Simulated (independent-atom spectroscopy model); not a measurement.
**Microprobe k-ratios of Pr₃S₄**

Material: Pr₃S₄, density 5.817 g/cm³ (from a cell in the Crystallography Open Database). k-ratios are calculated against notional pure-element standards by Monte Carlo with 8000 tracks; absorption is included, secondary fluorescence is not, and H to Be give no line.

Input settings:

```yaml
task: "epma"
elements: ["Pr", "S"]
counts: [3, 4]
density: 5.817   # g/cm^3
beam_energy: 10.0   # keV
take_off_angle: 40   # deg
```

Beam 10 keV at normal incidence, take-off angle 40°.

| line | mass share (%) | k-ratio | k / mass fraction | escaping fraction | mean depth (nm) |
| --- | --- | --- | --- | --- | --- |
| Pr Lα | 76.7 | 0.689 | 0.90 | 0.97 | 100 |
| S Kα | 23.3 | 0.249 | 1.07 | 0.82 | 140 |

Run: 0.34 s of CPU time on 1 thread of Intel(R) Xeon(R) Processor @ 2.60GHz (shared host), peak memory 0.87 GiB. The time includes the standards where they had not yet been cached.
